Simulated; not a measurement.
input.yaml

```yaml
crystal:
  lattice:
    - [-2.042776401, 2.042776401, 3.9928916684]
    - [2.042776401, -2.042776401, 3.9928916684]
    - [2.042776401, 2.042776401, -3.9928916684]
  atoms:
    - { symbol: Cd, position: [0.0, 0.0, 0.0] }
    - { symbol: Mo, position: [0.75, 0.25, 0.5] }
    - { symbol: Mo, position: [0.25, 0.75, 0.5] }
    - { symbol: Mo, position: [0.5, 0.5, 0.0] }
basis:
  ecutwfc: 420
kpoints:
  mp_grid: { grid: [14, 14, 14] }
hamiltonian:
  xc: pbe
scf:
  occupations: { method: gaussian, width: 0.1 }
output:
  forces: true
  stress: true
  eigenvalues: true
```

It can be run as
```bash
dft run input.yaml --threads 1 --pin off --backend cpu --events-out ev --progress --plain --runs-dir out  # memory cap (--max-ram) not shown
```

Theory: DFT PBE, scalar-relativistic, plane waves, PAW.

Abridged output (iterations and final results):

```
SCF iter   1: F=—  HF=-23120.535670 eV  |F-HF|=—  |Δ(HF+E_count)|=         —  Δρ=1.16e-2  dr2=1.74e-1  ethr=1.77e-3  ⟨swp⟩=5.4  Hψ=30220  notcnv=0
SCF iter   2: F=—  HF=-23120.525975 eV  |F-HF|=—  |Δ(HF+E_count)|=   9.70e-3  Δρ=5.89e-3  dr2=4.48e-2  ethr=2.81e-4  ⟨swp⟩=1.0  Hψ=11229  notcnv=0
SCF iter   3: F=—  HF=-23120.522087 eV  |F-HF|=—  |Δ(HF+E_count)|=   3.89e-3  Δρ=5.88e-4  dr2=2.34e-4  ethr=7.23e-5  ⟨swp⟩=2.0  Hψ=10147  notcnv=0
SCF iter   4: F=—  HF=-23120.522094 eV  |F-HF|=—  |Δ(HF+E_count)|=   6.21e-6  Δρ=1.22e-4  dr2=1.19e-5  ethr=3.78e-7  ⟨swp⟩=2.1  Hψ=11305  notcnv=0
SCF iter   5: F=—  HF=-23120.522093 eV  |F-HF|=—  |Δ(HF+E_count)|=   3.92e-7  Δρ=4.09e-5  dr2=8.97e-7  ethr=1.92e-8  ⟨swp⟩=2.3  Hψ=14008  notcnv=0
SCF iter   6: F=—  HF=-23120.522093 eV  |F-HF|=—  |Δ(HF+E_count)|=   2.19e-7  Δρ=1.05e-5  dr2=1.03e-7  ethr=1.61e-10  ⟨swp⟩=7.9  Hψ=35652  notcnv=0
SCF iter   7: F=-23120.522093 eV  HF=-23120.522093 eV  |F-HF|=5.37e-9  |Δ(HF+E_count)|=   2.16e-8  Δρ=3.24e-6  dr2=8.62e-9  ethr=1.61e-10  ⟨swp⟩=4.0  Hψ=27282  notcnv=0
SCF 1 converged in 7 iterations: F = -23120.522093 eV  dr2 = 8.62e-9
SCF converged after 7 iterations
Free energy (F): -23120.522093 eV
Harris-Foulkes:  -23120.522093 eV  (|F-HF|=5.37e-9)
Internal energy: -23120.504599 eV  (E = F + TS)
E sigma→0 (E₀):  -23120.513346 eV
Entropy (-TS):   -0.017494 eV (-4.374 meV/atom)
Fermi energy:    19.348726 eV
--- Per-component energies (eV) ---
  E_band       = -516.578477
  E_kinetic    = 1824.985451
  E_local      = -5193.729531  (includes V_loc(G=0)·N_el)
  E_nonlocal   = 460.058727
  E_hartree    = 2133.089379
  E_xc         = -727.368374
  E_vxc        = -908.986760  (∫ρ·V_xc dr)
  E_paw        = -13683.099328  (= ΣΔE_a)
  E_vpaw       = -965.084884  (= ΣTr[D̂ρ^β])
  E_aug_tail   = 0.000125  (compensation charges beyond the density's cutoff)
  E_ewald      = -7934.441048
  E_smearing   = -0.017494  (= −TS)
--- Forces (eV/Å), atoms counted from 1 ---
  atom   1  Cd     0.00000000     0.00000000     0.00000000
  atom   2  Mo     0.00000000     0.00000000     0.00000000
  atom   3  Mo     0.00000000     0.00000000     0.00000000
  atom   4  Mo     0.00000000     0.00000000     0.00000000
--- Stress (GPa, compression-positive) ---
       -0.950572       0.000000       0.000000
        0.000000      -0.950572       0.000000
        0.000000       0.000000      -0.216508
  P = ⅓ Tr σ = -0.7059 GPa (-7.059 kbar)
--- Band table (eV; the first three rows and the last of 244) ---
  k-point 0: bands = ["-83.3616", "-44.4109", "-44.3934", "-44.3934", "-41.5612", "-41.4129", "-41.2559", "-15.8924", "-15.7942", "-15.7942", "-15.5272", "-15.5033", "-15.5033", "-15.1795", "-15.1795", "-15.0826", "10.3985", "10.4170", "10.4860", "10.5851", "10.5851", "11.4960", "15.6459", "15.8282", "16.4601", "16.8807", "16.8807", "18.0594", "18.0594", "18.3582", "20.4594", "20.5477", "20.8805", "21.7118", "21.7118", "21.9167", "21.9930", "23.3194"]
  k-point 1: bands = ["-83.3616", "-44.4109", "-44.3935", "-44.3934", "-41.5571", "-41.4157", "-41.2570", "-15.9004", "-15.7845", "-15.7675", "-15.5828", "-15.5106", "-15.4521", "-15.2030", "-15.1757", "-15.0849", "10.4138", "10.4420", "10.5037", "10.5767", "10.5876", "11.6145", "15.7432", "15.8787", "16.3909", "16.8551", "16.9623", "18.0082", "18.0456", "18.3485", "20.4497", "20.5284", "20.7220", "20.8964", "21.5667", "21.7529", "23.0801", "23.1269"]
  k-point 2: bands = ["-83.3616", "-44.4109", "-44.3937", "-44.3935", "-41.5456", "-41.4237", "-41.2602", "-15.9215", "-15.7577", "-15.6924", "-15.6497", "-15.5366", "-15.3969", "-15.2625", "-15.1655", "-15.0922", "10.4381", "10.5146", "10.5518", "10.5520", "10.5931", "11.9633", "15.8801", "16.0260", "16.2080", "16.9603", "17.1994", "17.8554", "18.0207", "18.3344", "19.7326", "20.3486", "20.4975", "20.9229", "21.1458", "21.3400", "22.8256", "24.3302"]
  k-point 243: bands = ["-83.3616", "-44.4120", "-44.3934", "-44.3934", "-41.5276", "-41.4136", "-41.2888", "-15.9091", "-15.9091", "-15.6563", "-15.5062", "-15.3531", "-15.2908", "-15.2908", "-15.2704", "-15.2704", "10.2696", "10.4198", "10.4198", "10.4217", "10.4928", "13.3212", "14.4866", "15.8458", "16.5598", "16.7031", "16.7031", "16.9254", "19.1427", "19.8599", "19.9544", "19.9544", "21.1308", "21.5812", "21.5812", "21.7472", "22.5346", "22.5346"]
```

The calculation finished and met its thresholds.

Cost: the PBE single point behind this (4 atoms in its input) took 15 s (wall time) on one thread (processor not recorded). The program was a development build.
